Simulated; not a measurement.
The relaxed structure here is a generated cell of W2C: the first start was made by placing the elements on the sites of a structure type, and the end was not matched to a known phase here, so it may be hypothetical.

The end point of a relaxation of W2C. Method: PBEsol (plane waves to 420 eV, PAW, scalar-relativistic).

```cif
data_C3W6
_chemical_formula_sum 'W6 C3'
_space_group_name_H-M_alt 'P 1'
_space_group_IT_number 1
_cell_length_a 6.39814
_cell_length_b 6.39814
_cell_length_c 3.00691
_cell_angle_alpha 90.000
_cell_angle_beta 90.000
_cell_angle_gamma 120.000
loop_
_space_group_symop_operation_xyz
  'x, y, z'
loop_
_atom_site_label
_atom_site_type_symbol
_atom_site_fract_x
_atom_site_fract_y
_atom_site_fract_z
_atom_site_occupancy
W1 W 0.25156 0.00000 0.00000 1
W2 W 0.00000 0.25156 0.00000 1
W3 W 0.74844 0.74844 0.00000 1
W4 W 0.59087 0.00000 0.50000 1
W5 W 0.00000 0.59087 0.50000 1
W6 W 0.40913 0.40913 0.50000 1
C1 C 0.00000 0.00000 0.50000 1
C2 C 0.33333 0.66667 0.00000 1
C3 C 0.66667 0.33333 0.00000 1
```

### Question
Find the space group and the Wyckoff positions (tolerance 0.01 Å).

### Answer
Space group P-62m (No. 189); a = 6.398 Å, b = 6.398 Å, c = 3.007 Å, α = 90.00°, β = 90.00°, γ = 120.00°

```tsv
atom	site	symmetry	x	y	z
W	3f	m2m	0.0000	0.2516	0.0000
W	3g	m2m	0.4091	0.4091	0.5000
C	1b	-62m	0.0000	0.0000	0.5000
C	2c	-6..	0.3333	0.6667	0.0000
```

### Question
Give the shortest distances between elements (the closest pairs, up to four, under 3.6 Å).

### Answer
C–W 2.20 Å; W–W 2.64 Å; C–C 3.01 Å.

The volume per atom is 11.84 Å³, the density is 17.74 g/cm³ and the band gap is no gap (metallic). The density of states at the Fermi level comes out as about 0.52 states/eV/atom (0.05 eV Fermi–Dirac broadening, 9×9×15 k-mesh).

No spin polarisation in the result.

The run could not lower the symmetry of its start; a shaken copy of this end point relaxes with PBEsol to Pm (No. 6), 0.35 eV/atom lower.
